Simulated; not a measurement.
Data:

CaS:
```cif
data_CaS
_chemical_formula_sum 'Ca1 S1'
_space_group_name_H-M_alt 'P 1'
_space_group_IT_number 1
_cell_length_a 4.02752
_cell_length_b 4.02752
_cell_length_c 4.02752
_cell_angle_alpha 60.000
_cell_angle_beta 60.000
_cell_angle_gamma 60.000
loop_
_space_group_symop_operation_xyz
  'x, y, z'
loop_
_atom_site_label
_atom_site_type_symbol
_atom_site_fract_x
_atom_site_fract_y
_atom_site_fract_z
_atom_site_occupancy
Ca1 Ca 0.00000 0.00000 0.00000 1
S1 S 0.50000 0.50000 0.50000 1
```

This is the r²SCAN-relaxed structure.

Question: All from r²SCAN in a plane-wave PAW code, unless another level is named. Give the bulk modulus (Birch–Murnaghan fit).

Answer: 61.4 GPa.

Question: Give the highest zone-centre frequency (without LO–TO term).

Answer: 229 cm⁻¹.

Question: Predict the vibrational entropy at 300 K.

Answer: 28.0 J/(K·mol of atoms).

Question: Next, the elastic constants (relaxed ions, GPa)?

Answer: C11 = 136, C12 = 23.9, C44 = 36.2.

Space group Fm-3m (rock salt). Symmetry was held in the r²SCAN relaxation; phonons on a q-mesh show no instability.

Potentials: the later of the program's two PAW sets.
